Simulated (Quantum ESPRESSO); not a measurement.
# Quadrupole interaction in B

```
B
1.0
    2.44919     1.41404     4.17472
   -2.44919     1.41404     4.17472
    0.00000    -2.82809     4.17472
B
12
Direct
  0.00997   0.65429   0.00997
  0.99003   0.34571   0.99003
  0.00997   0.00997   0.65429
  0.99003   0.99003   0.34571
  0.65429   0.00997   0.00997
  0.34571   0.99003   0.99003
  0.22056   0.63164   0.22056
  0.77944   0.36836   0.77944
  0.22056   0.22056   0.63164
  0.77944   0.77944   0.36836
  0.63164   0.22056   0.22056
  0.36836   0.77944   0.77944
```
The cell comes from the Materials Project (a computed structure). It is B in R-3m; whether this form has been observed was not checked. Stability against distortions was not tested. Forces on the atoms reach 0.14 eV/Å at this level.

Principal values are ordered |Vxx| ≤ |Vyy| ≤ |Vzz|, η = (Vxx − Vyy)/Vzz, and C_Q = eQVzz/h is given by its size. Cores are frozen. Against all-electron runs on small test molecules, this scheme's |Vzz| missed by +19 % on B.

Quadrupole moments taken as inputs (sizes, barn, from the tables of PySCF and pymatgen): ¹¹B 0.0406.

Task: What do the calculations give at each independent site (field gradients by PBE PAW (JTH datasets; density from pw.x of a modified build of Quantum ESPRESSO, gradients reconstructed from it by a script), 20 Ha, k-mesh 6×6×6 through Γ)?

Result: 
| site | site symmetry | Vzz (a.u.) | η_Q | ∣C_Q∣ (MHz) |
|---|---|---|---|---|
| B1 (atoms 1, 2, 3, 4, 5, 6) | m | -0.171 | 0.19 | 1.64 (¹¹B) |
| B2 (atoms 7, 8, 9, 10, 11, 12) | m | 0.088 | 0.38 | 0.84 (¹¹B) |
